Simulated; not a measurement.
## Relaxing an invented CsP₇ structure

Method: DFT PBE, scalar-relativistic, plane waves, PAW. Cutoff 420 eV, Gaussian smearing, Γ-centred meshes. Cell and atoms relax first on a coarse mesh and then on a finer one. In between, the cell is made exact in the group found at 0.06 Å. In metals the finer mesh still leaves noise of several meV/atom or more. The steps can't lower the symmetry of their start. No spin polarisation.

The guess for CsP₇ was made by a generator: random cell by space group and Wyckoff sites (R-3m, No. 166). The dimensions are guesses.

```xyz
8
Lattice="4.1458 2.3936 4.6788 -4.1458 2.3936 4.6788 0.0000 -4.7872 4.6788" Properties=species:S:1:pos:R:3 pbc="T T T"
Cs    0.0000    0.0000    7.0182
P     2.1305    2.3936    4.6788
P    -3.1382    0.6482    4.6788
P     1.0077   -3.0418    4.6788
P    -2.1305    2.3936    4.6788
P    -1.0077   -3.0418    4.6788
P     3.1382    0.6482    4.6788
P     0.0000    0.0000    0.0000
```

Energies over the elements count from the elements' standard structures at the same level, with no fitted energy shifts. The references include black phosphorus.

Question: Which structure results?

Answer: The symmetry stays R-3m (No. 166). The volume per atom shrinks by 2.5 %, from 34.8 to 34.0 Å³. The shortest distance goes from 2.02 Å (P–P) to 2.17 Å (P–P). The ratio c/a of the conventional cell changes by a factor of 1.56. The energy falls by about 1.0 eV/atom (the start's value is from the coarse mesh). Conventional cell: a = 7.091 Å, c = 18.721 Å. Around Cs lie 12 P at 3.89 Å; around P on a site of symmetry 2 lie 1 P at 2.17 Å, 3 P at 2.46 Å and 2 Cs at 3.89 Å; P on a site of symmetry -3m is surrounded by 6 P at 2.46 Å.

```yaml
crystal:
  lattice:
    - [3.54530, 2.04688, 6.24037]
    - [-3.54530, 2.04688, 6.24037]
    - [0.00000, -4.09376, 6.24037]
  atoms:
    - { symbol: Cs, position: [0.50000, 0.50000, 0.50000] }
    - { symbol: P, position: [0.65297, 0.34703, 0.00000] }
    - { symbol: P, position: [0.00000, 0.65297, 0.34703] }
    - { symbol: P, position: [0.34703, 0.00000, 0.65297] }
    - { symbol: P, position: [0.34703, 0.65297, 0.00000] }
    - { symbol: P, position: [0.00000, 0.34703, 0.65297] }
    - { symbol: P, position: [0.65297, 0.00000, 0.34703] }
    - { symbol: P, position: [0.00000, 0.00000, 0.00000] }
```

Question: Give its energy and gap.

Answer:

| Item | Value |
| --- | --- |
| Formation energy | +0.45 eV/atom |
| Gap on the 6×6×6 mesh of the 8-atom cell | 0 eV (a metal) |

It can't be a ground state, since the elements alone are lower.

The last run used Gaussian smearing of 0.10 eV. The reference form of P is held partly by dispersion forces, which this level lacks. Symmetry constrained the relaxation, so the result can be a saddle point.

Wall time of the runs with 8 atoms in the input, where recorded: PBE single point, 3.5 s; PBE cell relaxation (2 runs), 40 to 46 s each. They ran on one thread of Intel Xeon Platinum 8581C (Emerald Rapids). Launch command: `dft run input.yaml --threads 1 --pin off --max-ram 2560MiB --backend cpu --events-out ev --progress --plain --runs-dir out`. Each time covers all that its run computed. The hosts were shared with other jobs. The program was a development build.
